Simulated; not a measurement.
Relaxed SnS₂ (CdI2 type):

```
SnS2
1.0
    7.25193     0.00000     0.00000
   -1.81298     3.14018     0.00000
    0.00000     0.00000     5.57353
Sn S
2 4
Direct
  0.00000   0.00000   0.00000
  0.50000   0.00000   0.00000
  0.16667   0.66667   0.26441
  0.66667   0.66667   0.26441
  0.33333   0.33333   0.73559
  0.83333   0.33333   0.73559
```

In each cell atom 1 (Sn, nearest neighbour S at 2.560 Å; its periodic images, 3.6 Å or more away, move with it) moves by s·(0.000, 0.000, 1.000) (along Cartesian z), the rest being held.

Computed with PBEsol-D3(BJ) (plane waves to 420 eV, PAW, scalar-relativistic). k mesh 9×9×5 (Γ-centred), Fermi-Dirac smearing 0.05 eV. Energies are smeared free energies. SnS2 was relaxed with its symmetry unable to fall. The PAW data are the program's earlier set. The zero of ΔE is the undisplaced structure.

| s (Å) | ΔE (meV/cell) |
|---|---|
| -0.260 | 421 |
| -0.208 | 271 |
| -0.156 | withheld |
| -0.104 | 68 |
| -0.052 | 17 |
| 0.000 | 0 |
| 0.052 | 17 |
| 0.104 | 68 |
| 0.156 | withheld |
| 0.208 | 271 |
| 0.260 | 421 |

Q: Fit an even polynomial form (powers 2, 4) to the given rows and predict ΔE at s = -0.156.

A: Least squares on the 9 given rows: ΔE = (6319)·s² + (-1337)·s⁴, in meV/cell with s in Å; root-mean-square residual 0.1 meV/cell. At -0.156 the fit gives 153 meV/cell; the calculation gives 153 meV/cell, the same to the digits shown. The quadratic term alone would give 154 meV/cell.

(For displaced atoms, the force is minus the slope of the energy, and its curvature is a force constant, which sets phonon frequencies.)
